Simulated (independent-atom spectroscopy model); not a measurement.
## CaP₂H₂O₇: photoelectron survey

Material: CaP₂H₂O₇, density 2.419 g/cm³ (from a DFT-relaxed cell). Simulated survey. Each area is atoms × Dirac-Hartree-Slater cross section × dipole angular factor (unpolarised light) × TPP-2M mean free path, with flat transmission and tabulated elemental binding energies, so there are no chemical shifts. The TPP-2M gap parameter is set to 0, which shortens the paths if the solid is an insulator. The tabulated P 2p energy lies about 5 eV above that of elemental phosphorus, near the values of phosphates. Listed are full shells bound by more than 14 eV, with kinetic energy above 150 eV and area above 1 % of the strongest (a doublet is listed only if both partners pass the cuts on binding and kinetic energy, and then whole if its stronger partner passes 1 %); Auger lines and the 2s levels of N, O and F are left out, and shallow levels are bands in real solids.

Conditions: photon energy 1486.7 eV, 60° between source and analyser.

```
binding energy (eV)  assignment  relative intensity
               16.2        P 3s                 1.5
               25.4       Ca 3p                 3.3
               44.3       Ca 3s                 2.4
              135.3     P 2p3/2                 9.6
              136.2     P 2p1/2                 4.9
              189.3        P 2s                14.8
              346.2    Ca 2p3/2                17.9
              349.7    Ca 2p1/2                 9.2
              438.4       Ca 2s                13.8
              532.0        O 1s               100.0
```

No peak is listed for H: its lines are not excited, lie outside the range or fall under the cut.
